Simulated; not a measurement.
Bi₂S₃ in space group Pnma (No. 62; Pearson symbol oP20) at seven volumes, DFT-r²SCAN+D4 with PAW potentials, shape and atoms relaxed at each. One row is withheld.

```csv
V (Å³/atom),P (GPa),gap on the k-mesh (eV)
23.001,4.41,1.40
23.760,?,?
24.518,1.09,1.57
25.276,0.00,1.68
26.034,-0.80,1.72
26.793,-1.38,1.73
27.551,-1.78,1.74
```

Q: Fit the shown pressures and predict the withheld one.

A: Third-order Birch–Murnaghan: P = (3/2)B₀(x^(7/2) − x^(5/2))[1 + (3/4)(B′ − 4)(x − 1)] with x = (V₀/V)^(2/3). Least squares on the six rows gives V₀ = 25.278 Å³/atom, B₀ = 31.08 GPa, B′ = 9.01. At V = 23.760, x = 1.0422 and P = 2.52 GPa. The run itself gave 2.53 GPa.

Q: Do the same for the gap.

A: A parabola in y = ln(V/V₀) gives E_g = 1.66 + (1.8)y + (-11)y² eV; at y = -0.0619 that is 1.51 eV. The run gave 1.47 eV.

Symmetry was held in the r²SCAN+D4 relaxation. Spin–orbit coupling is left out wherever it is not named.

Potentials: the later of the program's two PAW sets.
